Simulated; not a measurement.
## Tl₃MoS₄, settings compared

The command:

```bash
dft run input.yaml --threads 1 --pin off --max-ram 2560MiB --backend cpu --events-out ev --progress --plain --runs-dir out
```

Input:

```yaml
crystal:
  lattice:
    - [-3.785782, 3.785782, 3.785782]
    - [3.785782, -3.785782, 3.785782]
    - [3.785782, 3.785782, -3.785782]
  atoms:
    - { symbol: S, position: [0.36, 0.36, 0.36] }
    - { symbol: S, position: [0.64, 0.0, 0.0] }
    - { symbol: S, position: [0.0, 0.0, 0.64] }
    - { symbol: S, position: [0.0, 0.64, 0.0] }
    - { symbol: Tl, position: [0.0, 0.5, 0.5] }
    - { symbol: Tl, position: [0.5, 0.0, 0.5] }
    - { symbol: Tl, position: [0.5, 0.5, 0.0] }
    - { symbol: Mo, position: [0.0, 0.0, 0.0] }
  symmetry: { tolerance: 0.0003 }
kpoints:
  mp_grid: { grid: [4, 4, 4], shift: [0, 0, 0] }
magnetization:
  spin_polarized: false
scf:
  occupations: { method: fermi_dirac }
hamiltonian:
  pseudopotentials: { kind: paw }
  xc: r2scan
basis:
  ecutwfc: 500
output:
  forces: true
  stress: true
  eigenvalues: true
```

Origin of the cell: a known structure type with other elements, at an estimated volume, so it need not be a known compound.

The smearing width isn't typed, so it takes its default of 0.1 eV.

Output of this run (shortened):

```
SCF iter   1: F=—  HF=-42970.317198 eV  Δρ=8.31e-3  dr2=2.06e-1  dr2_τ=7.16e-2
SCF iter   2: F=—  HF=-42970.311489 eV  Δρ=4.04e-3  dr2=4.37e-2  dr2_τ=1.16e-2
SCF iter   3: F=—  HF=-42970.306679 eV  Δρ=2.04e-3  dr2=8.41e-3  dr2_τ=1.21e-3
SCF iter   4: F=—  HF=-42970.306430 eV  Δρ=9.77e-4  dr2=1.85e-3  dr2_τ=2.72e-5
SCF iter   5: F=—  HF=-42970.306490 eV  Δρ=2.41e-4  dr2=1.50e-4  dr2_τ=2.89e-6
SCF iter   6: F=—  HF=-42970.306514 eV  Δρ=3.99e-5  dr2=3.55e-6  dr2_τ=1.88e-7
SCF iter   7: F=—  HF=-42970.306402 eV  Δρ=7.64e-6  dr2=1.75e-7  dr2_τ=6.10e-9
SCF iter   8: F=-42970.306403 eV  HF=-42970.306403 eV  Δρ=1.90e-6  dr2=1.32e-8  dr2_τ=6.78e-10
SCF 1 converged in 8 iterations: F = -42970.306403 eV  dr2 = 1.32e-8
SCF converged after 8 iterations
Free energy (F): -42970.306403 eV
Harris-Foulkes:  -42970.306403 eV  (|F-HF|=8.80e-10)
Internal energy: -42970.128773 eV  (E = F + TS)
E sigma→0 (E₀):  -42970.217588 eV
Entropy (-TS):   -0.177629 eV (-22.204 meV/atom)
Fermi energy:    7.443241 eV
--- Per-component energies (eV) ---
  E_band       = -365.148374
  E_kinetic    = 1853.366967
  E_local      = -5120.131280  (includes V_loc(G=0)·N_el)
  E_nonlocal   = 1210.867994
  E_hartree    = 1855.829091
  E_xc         = -1197.192215
  E_vxc        = -1097.482173  (∫ρ·V_xc dr)
  E_paw        = -36224.576081  (= ΣΔE_a)
  E_vpaw       = -994.263802  (= ΣTr[D̂ρ^β])
  E_aug_tail   = 0.000055  (compensation charges beyond the density's cutoff)
  E_vtau       = 70.832461  (kinetic-family band-sum trace: ∫τ·v_τ [+ j·A + Jᵃ·Aᵃ] dr)
  E_ewald      = -5350.752316
  E_core_change = 2.459012  (= ΣΔE_core)
  E_smearing   = -0.177629  (= −TS)
  Σ components = -42970.306403   (vs F -42970.306403, Δ=0.00e0)
--- Forces (eV/Å), atoms counted from 1 ---
  atom   1  S     -1.143510    -1.143510    -1.143510
[… 2 lines left out …]
  atom   4  S      1.143510    -1.143510     1.143510
  atom   5  Tl    -0.000000     0.000000    -0.000000
  atom   6  Tl     0.000000     0.000000     0.000000
  atom   7  Tl     0.000000    -0.000000    -0.000000
  atom   8  Mo     0.000000     0.000000     0.000000
  max |Σ_I F_I| component: 4.51e-16 eV/Å
--- Stress (GPa, compression-positive) ---
       -3.210886       0.000000      -0.000000
       -0.000000      -3.210886      -0.000000
       -0.000000      -0.000000      -3.210886
  P = ⅓ Tr σ = -3.2109 GPa (-32.109 kbar)
```

The same input was run again with these changes:

1. `hamiltonian.dispersion` default → d4; `scf.convergence.dr2_threshold` default → 1.0e-11
2. `kpoints.mp_grid.shift` [0, 0, 0] → [0.5, 0.5, 0.5]; typed moments: none
3. `crystal.symmetry` { tolerance: 0.0003 } → { detect: false }; `scf.mixing.algorithm` default → anderson; `scf.mixing.beta` default → 0.7; `hamiltonian.dispersion` default → d4
4. `scf.occupations` { method: fermi_dirac } → { method: gaussian, width: 5.0 }; `scf.max_iter` default → 60

```
 run        end  SCF iterations  P (GPa)  max force component (eV/Å)  moment (μB)  ΔE(σ→0) (meV/atom)
base  converged               8    -3.21                       1.144            –                   0
   1  converged              12    -3.74                       1.144            –                   –
   2  converged               8    -3.19                       1.143            –                0.25
   3  converged               8    -3.74                       1.144            –                   –
   4  converged               9     8.84                       0.846            –              214.80
```

Energies are compared only where functional, datasets, charge and starting cell are the same.

Not properties of the system: run 4 (a smearing of electronvolts).

Caveats of the base run: no moments, though an odd count or open d shells may carry them; no spin-orbit coupling, though heavy elements are present.

Run 4: wide smearing.

Time of the base run: 11 s on 1 thread of Intel(R) Xeon(R) Platinum 8375C CPU @ 2.90GHz (Ice Lake), on a shared host, peak memory 0.93 GiB, from the program's own first density.
